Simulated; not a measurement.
# Is this NbSnTe₄ stable against decomposition?

All numbers below come from DFT PBE, scalar-relativistic, plane waves, PAW. All cells share a 420 eV cutoff and Γ-centred k meshes spaced at most about 0.3 Å⁻¹ (about 0.25 or finer for metals, 2π included). No spin polarisation.

Energies over the elements count from the elements' standard structures at the same level, with no fitted energy shifts. The references include grey tin.

All energies are static (0 K, no zero-point motion). No dispersion correction is applied, so the spacing and binding between layers, chains or molecules are poorly described (NbSnTe4 P4/mmm, NbTe2 C2/m). Spin–orbit coupling, which can matter for Te, is left out. The reference form of Te is held partly by dispersion forces, which this level lacks.

The competitors are the elements and 13 reference phases of this chemical system (from databases or known types, among them Nb2Te3, Nb3Sn, Nb3Te, Nb3Te4, Nb5Te4, Nb6Sn5, NbSn2, NbTe), relaxed at the same level; other known phases may be missing.

The candidate was reached from: MnFeSi4 type (P4/mmm).

```cif
data_structure
_symmetry_space_group_name_H-M 'P 1'
_symmetry_Int_Tables_number 1
_cell_length_a 3.3677
_cell_length_b 3.3677
_cell_length_c 16.6415
_cell_angle_alpha 90.000
_cell_angle_beta 90.000
_cell_angle_gamma 90.000
_cell_volume 188.74
loop_
_atom_site_label
_atom_site_type_symbol
_atom_site_fract_x
_atom_site_fract_y
_atom_site_fract_z
_atom_site_occupancy
Nb1 Nb 0.00000 0.00000 0.00000 1
Sn1 Sn 0.00000 0.00000 0.50000 1
Te1 Te 0.50000 0.50000 0.35423 1
Te2 Te 0.50000 0.50000 0.89630 1
Te3 Te 0.50000 0.50000 0.10370 1
Te4 Te 0.50000 0.50000 0.64577 1
```

Question: Into what would it decompose?

Answer: Its formation energy is -0.088 eV/atom. The lowest competing mixture at this composition is this:

```tsv
phase	space group	source	share of atoms	ΔE_f (eV/atom)
NbTe2	C2/m (No. 12)	COD	0.2500	-0.462
NbTe4	P4/mcc (No. 124)	COD	0.4167	-0.321
SnTe	Fm-3m (No. 225)	Materials Project	0.3333	-0.288
```

The mixture lies at -0.345 eV/atom, and the candidate lies 0.26 eV/atom above it. The candidate matches no cell in the subsets of the Crystallography Open Database and the Materials Project at hand. A phase this far over the hull is unlikely to be made.
